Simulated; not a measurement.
LiTaO3 in space group R3c (No. 161; Li on 6a, Ta on 6a, O on 18b) under volume change, plane-wave PAW HSE06, shape and atoms relaxed at each volume.

```
V (Å³/atom)  E − E(relaxed) (meV/atom)  P (GPa)  gap on the k-mesh (eV)
-----------  -------------------------  -------  ----------------------
9.563                             42.0    15.43                    5.78
9.879                             17.6     9.48                    5.66
10.194                               ?        ?                       ?
10.509                             0.0    -0.01                    5.42
10.825                             3.7    -3.59                    5.34
11.140                            13.5    -6.29                    5.28
11.455                               ?        ?                       ?
```

Question: Complete the blanks.

Answer: 
- 11.455, E − E(relaxed) (meV/atom): 27.7
- 11.455, P (GPa): -8.03
- 11.455, gap on the k-mesh (eV): 5.24
- 10.194, E − E(relaxed) (meV/atom): 4.1
- 10.194, P (GPa): 4.34
- 10.194, gap on the k-mesh (eV): 5.53

Question: What does a third-order Birch–Murnaghan fit give for V₀, B₀ and B′?

Answer: V₀ = 10.51 Å³/atom, B₀ = 125 GPa, B′ = 6.0.

Question: How does the gap respond to pressure near equilibrium?

Answer: dE_g/d ln V ≈ -3.0 eV, so dE_g/dP = −(dE_g/d ln V)/B₀ ≈ 24 meV/GPa (for the gap sampled on this mesh).

The cell was relaxed with HSE06 under the symmetry of its start. No spin polarisation was allowed. Scalar-relativistic: spin–orbit coupling is off unless named, which matters more the heavier the elements.

Potentials: the later of the program's two PAW sets.
